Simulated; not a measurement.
Al$_{3}$SiCN$_{3}$:
```xyz
8
Lattice="3.1263 0.0000 0.0000 -1.5632 2.7075 0.0000 0.0000 0.0000 9.9864" Properties=species:S:1:pos:R:3 pbc="T T T"
Al     1.5632     0.9025     9.9806
N      1.5632     0.9025     1.9478
Al     0.0000     0.0000     2.4500
N      0.0000     0.0000     4.3989
Al     1.5632     0.9025     4.8978
N      1.5632     0.9025     6.8659
Si     0.0000     0.0000     7.6056
C      0.0000     0.0000     9.3338
```

Relaxed with PBEsol. Independent-particle spectrum: no excitons, no local fields, no scissors shift; 0.1 eV broadening; ε₁ of the summed bands alone.

Q: Tabulate the dielectric function from PBEsol (plane waves, PAW).

A: 

```
E (eV)  ε₁ xx  ε₂ xx  ε₁ zz  ε₂ zz
------  -----  -----  -----  -----
0.0      5.62   0.00   6.17   0.00
0.3      5.71   0.03   6.18   0.00
0.6      5.56   0.28   6.23   0.02
0.9      5.46   0.17   6.27   0.04
1.2      5.51   0.11   6.35   0.04
1.5      5.58   0.09   6.47   0.05
1.8      5.72   0.08   6.63   0.05
2.1      5.75   0.13   6.85   0.07
2.4      5.88   0.07   7.21   0.09
2.7      6.12   0.05   7.56   0.50
3.0      6.35   0.09   7.69   0.69
3.3      6.71   0.17   7.99   0.79
3.6      7.01   0.35   8.57   0.90
3.9      7.43   0.60   9.58   1.80
4.2      7.83   0.93  10.22   3.02
4.5      7.80   1.46   8.84   4.43
4.8      8.72   1.48   8.78   3.91
5.1      8.98   2.87  10.07   4.47
5.4      8.52   3.54  11.27   8.65
5.7      9.00   3.59   8.04  11.52
6.0      9.59   5.21   2.72   9.99
6.3      9.27   6.45   3.03   6.70
6.6      9.34   6.55   3.79   7.10
6.9      8.29  10.68   3.20   6.13
7.2      3.54  11.96   4.68   6.78
7.5      3.10   9.57   3.00   8.75
7.8      1.01   9.44   3.28   7.42
8.1      0.21   7.35   1.85   9.60
8.4      1.10   6.48   0.15   7.86
8.7      1.18   6.94  -0.23   7.75
9.0      0.48   5.75  -2.42   6.54
9.3      1.15   5.80  -1.36   4.80
9.6      1.40   6.57  -0.31   4.47
9.9      0.49   6.11  -0.77   4.61
10.2     0.06   7.32  -0.73   4.39
10.5    -0.86   6.23  -0.37   4.50
10.8    -1.25   6.16  -0.76   4.37
11.1    -2.06   5.21  -0.81   4.11
11.4    -1.64   4.96  -0.56   3.81
11.7    -1.70   4.13  -0.50   3.96
12.0    -1.84   4.29  -1.23   4.18
```

Q: From ε at 1.3 eV (xx: 5.53 + 0.10i), find n, k, the normal reflectivity and the absorption coefficient.

A: n = 2.35, k = 0.021, R = 16 %, α = 2kE/ħc = 2800 cm⁻¹.

With all bands, ε∞ without local fields is 5.70 (xx = yy), 6.25 (zz). DFPT, with local fields, gives 5.45 (xx = yy), 5.66 (zz).

Space group P3m1. The start of the workflow was typed in or built on a structure type; neither database checked (COD, Materials Project) lists it. Its standing as an ambient phase is unchecked. Symmetry was held in the PBEsol relaxation; its stability against distortions is not shown here.

Potentials: the earlier of the program's two PAW sets. The files were generated under PBE; for other functionals the program regenerates the frozen cores, and for LDA and PBEsol the local potential too.
